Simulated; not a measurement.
A distorted cell of Mg3Sb2 (A-La2O3 type, space group P-3m1):

```
CELL_PARAMETERS angstrom
      4.55082     0.00000     0.00000
     -2.27541     3.94112     0.00000
      0.00000     0.00000     7.18056
ATOMIC_POSITIONS crystal
  Sb 0.33333 0.66667 0.22416
  Sb 0.66667 0.33333 0.82319
  Mg 0.00000 0.00000 0.00000
  Mg 0.33333 0.66667 0.63261
  Mg 0.66667 0.33333 0.36739
```

Computed with PBEsol (plane waves to 420 eV, PAW, scalar-relativistic). k mesh 10×10×6 (Γ-centred), Fermi-Dirac smearing 0.05 eV. Energies are smeared free energies. Compression counts positive. As the smearing reaches across the gap at some points, energies and forces of such displacements shift with the k mesh and the smearing. Mg3Sb2 was relaxed with its symmetry unable to fall. Spin-orbit coupling is left out, though Sb is heavy.

**Question.** What forces act on the atoms (eV/Å, Cartesian)?

**Answer.** 
| atom | Fx | Fy | Fz |
|---|---|---|---|
| Sb1 | 0.000 | 0.000 | 0.575 |
| Sb2 | 0.000 | 0.000 | -1.282 |
| Mg3 | 0.000 | 0.000 | 0.119 |
| Mg4 | 0.000 | 0.000 | 0.337 |
| Mg5 | 0.000 | 0.000 | 0.251 |

**Question.** Give the stress tensor in GPa and the pressure.

**Answer.** 
```
    0.2      0.0      0.0
    0.0      0.2      0.0
    0.0      0.0     -0.7
```
The pressure, a third of the trace, is -0.1 GPa.

**Question.** In it atom 2 sits (0.000, 0.000, 0.340) Å away from its relaxed site. What is its energy relative to the relaxed cell?

**Answer.** 230 meV/cell.

(For displaced atoms, the force is minus the slope of the energy, and its curvature is a force constant, which sets phonon frequencies.)
